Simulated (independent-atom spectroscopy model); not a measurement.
Model calculation of the specular X-ray reflectivity by Parratt recursion with Névot-Croce roughness and Henke factors; no beam divergence or background; θ is the grazing angle of incidence, not 2θ. Photon energy 8047.8 eV (λ = 1.5406 Å).

Q: A film of GaN lies on SiC (density 3.21 g/cm³, roughness 0.2 nm). What thickness, density and surface roughness give this curve?

(θ (°), log₁₀ R): (0.070, 0.00), (0.090, -0.01), (0.110, -0.01), (0.130, -0.01), (0.150, -0.01), (0.170, -0.01), (0.190, -0.01), (0.210, -0.02), (0.230, -0.02), (0.250, -0.03), (0.270, -0.03), (0.290, -0.05), (0.310, -0.09), (0.330, -0.68), (0.350, -0.76), (0.370, -1.04), (0.390, -1.03), (0.410, -1.69), (0.430, -1.30), (0.450, -1.50), (0.470, -2.07), (0.490, -1.68), (0.510, -1.74), (0.530, -2.32), (0.550, -2.15), (0.570, -1.95), (0.590, -2.26), (0.610, -2.74), (0.630, -2.31), (0.650, -2.27), (0.670, -2.72), (0.690, -2.95), (0.710, -2.53), (0.730, -2.57), (0.750, -3.09), (0.770, -3.16), (0.790, -2.76), (0.810, -2.83), (0.830, -3.38), (0.850, -3.41)

A: The curve was made with thickness 51.1 nm, density 5.42 g/cm³ and roughness 0.75 nm. In a fit the fringe spacing fixes the thickness, the fringe contrast, and the critical angle where the film's is the higher one, the density, and the decay at high angle the roughness. Three successive clear minima on this grid, from 0.61° to 0.77°, give λ/(2Δsin θ) ≈ 55 nm without a refraction correction.
